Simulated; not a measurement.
A starting guess for LaSe:

```yaml
crystal:
  lattice:
    - [0.00000, 3.02200, 3.02200]
    - [3.02200, 0.00000, 3.02200]
    - [3.02200, 3.02200, 0.00000]
  atoms:
    - { symbol: Se, position: [0.50000, 0.50000, 0.50000] }
    - { symbol: La, position: [0.00000, 0.00000, 0.00000] }
```

Question: What pressure does plane-wave PAW PBEsol find here?

Answer: -0.9 GPa.

Question: Cell and atoms are relaxed under the start's symmetry. What changes?

Answer: The volume shrinks by 1.1 % and the energy changes by -1 meV/atom; space group Fm-3m. Structure at the end of this first relaxation, on a coarse k-mesh:
```yaml
crystal:
  lattice:
    - [0.00000, 3.01057, 3.01057]
    - [3.01057, 0.00000, 3.01057]
    - [3.01057, 3.01057, 0.00000]
  atoms:
    - { symbol: Se, position: [0.50000, 0.50000, 0.50000] }
    - { symbol: La, position: [0.00000, 0.00000, 0.00000] }
```

The workflow started from an entry of the Crystallography Open Database (COD). Whether it is the stable phase at ambient conditions was not checked. Symmetry was held in the PBEsol relaxation; whether a distortion lowers the energy is not shown. Scalar-relativistic: spin–orbit coupling is off unless named, which matters more the heavier the elements.

Potentials: the later of the program's two PAW sets.
